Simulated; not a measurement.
A slice through hypothetical GaN (space group Pm-3n). The slice is one period of a {100} plane (indices of the conventional cell) through atoms, with edges u (5.57 Å) and v (5.57 Å, at 90° to u); positions are given as fractions (u, v).

Level of theory: PBE (plane waves to 420 eV, PAW, scalar-relativistic). k mesh 5×5×5. Near the nuclei the fields are pseudised (PAW); where an atom keeps semicore shells as valence, they peak there. GaN was placed on the given prototype; in this space group it isn't among the measured cells at hand, so it is a hypothetical phase, unless it forms under other conditions; the measured ambient cells at hand have space group No. 186 or 216. GaN was relaxed with its symmetry unable to fall.

```
|77766554445566777776655545556677|
|77766554445566777776655555556677|
|66665544444556666666655555556666|
|66555444444455566666556666655666|
|55554444344445555555566777665555|
|55444433333444455555667888766555|
|44443333333334444455678999876554|
|44333322222333344455678999876554|
|43332222222223334445678999876544|
|33322222122222333445567888765544|
|33222111111122233344566777665443|
|32221111111112223344555666555443|
|32211100000111223334455555554433|
|22211100000111222334444555444433|
|22211100000111222334444444444433|
|22111000000011122333444444444333|
|22211100000111222334444444444433|
|22211100000111222334444555444433|
|32211100000111223334455555554433|
|32221111111112223344555666555443|
|33222111111122233344566777665443|
|33322222122222333445567888765544|
|43332222222223334445678999876544|
|44333322222333344455678999876554|
|44443333333334444455678999876554|
|55444433333444455555667888766555|
|55554444344445555555566777665555|
|66555444444455566666556666655666|
|66665544444556666666655555556666|
|77766554445566777776655555556677|
|77766554445566777776655545556677|
|77766555455566777776655545556677|
```
Scale: ten equal steps from -2.85 (start of '0') to 1.72 (end of '9'), in the order '0123456789'. Values: log₁₀ of the valence density in e/Å³. The map has 32 points along u (one character each, u = 0 at the left) and 32 along v (v = 0 in the bottom row). The scale is logarithmic, as a density can span decades between atoms and voids.

**Question.** Locate and name the atoms in the plane.

**Answer.** Ga at (0.75, 0.25); Ga at (0.75, 0.75); N at (0.50, 0.00); N at (0.00, 0.00).
